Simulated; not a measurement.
**ThPtSi in the BaPtSb-type structure**

The computed numbers are results of PBEsol, scalar-relativistic (no spin polarisation) in a plane-wave PAW code at 420 eV, Γ-centred 8×8×8 mesh, 0.05 eV Gaussian smearing; PAW files: the program's generated set soft_2.

```xyz
3
Lattice="4.2629 0.0000 0.0000 -2.1314 3.6918 0.0000 0.0000 0.0000 3.9320" Properties=species:S:1:pos:R:3 pbc="T T T"
Th    0.0000    0.0000    0.0000
Pt    2.1314    1.2306    1.9660
Si    0.0000    2.4612    1.9660
```

This is a trial structure made by placing the elements on a prototype's sites, so it needn't be the stable form.

Cell and atoms are those of this level's equilibrium.

Path: Γ–M–K–Γ–A–L–H–A | L–M | H–K, with Γ = (0.000, 0.000, 0.000), M = (0.500, 0.000, 0.000), K = (0.333, 0.333, 0.000), A = (0.000, 0.000, 0.500), L = (0.500, 0.000, 0.500), H = (0.333, 0.333, 0.500) in reciprocal vectors of the calculation's cell.

Task: Is it a metal or an insulator, and if it has a gap, where are the band edges on this path?

Result: A metal: bands cross the Fermi level.

Levels between -5 and 3 eV from the Fermi level at the path's named points:
```tsv
point	below E_F (eV)	above E_F (eV)
Γ	-4.79 -3.66 -3.66 -0.74 -0.37 -0.37	0.11 2.09 2.42 2.42 2.44 2.44 2.96
M	-4.12 -4.05 -3.93 -3.86 -3.79 -0.59	0.08 0.35 1.79 2.21 2.27 2.58 2.65
K	-4.79 -4.70 -4.49 -4.03 -3.50 -3.23 -2.25	0.74 0.88 1.31 1.75 1.94 2.65 2.73
A	-4.53 -4.03 -4.03 -2.63	0.59 0.59 1.09 2.19 2.30 2.30 2.51 2.51 2.98
L	-4.74 -4.70 -4.00 -3.45 -2.92 -2.48 -2.41 -1.21	0.14 2.14 2.28 2.50 2.68 2.70 2.83 2.95
H	-4.08 -3.81 -3.78 -3.03 -2.69 -1.30 -0.88	0.01 1.80 2.18 2.21 2.78 2.82 2.82 2.83
```

For elements this heavy, spin–orbit coupling would shift levels and gaps; it isn't included here.

Time and hardware: the PBEsol single point behind this (3 atoms in its input) took 21 s on 4 threads of Arm Neoverse N1, with a peak memory of 0.55 GiB. Launch command: `dft run input.yaml --threads 4 --pin off --max-ram 4096MiB --backend cpu --events-out ev --progress --plain --runs-dir out`. The host was shared, and the program was a development build.
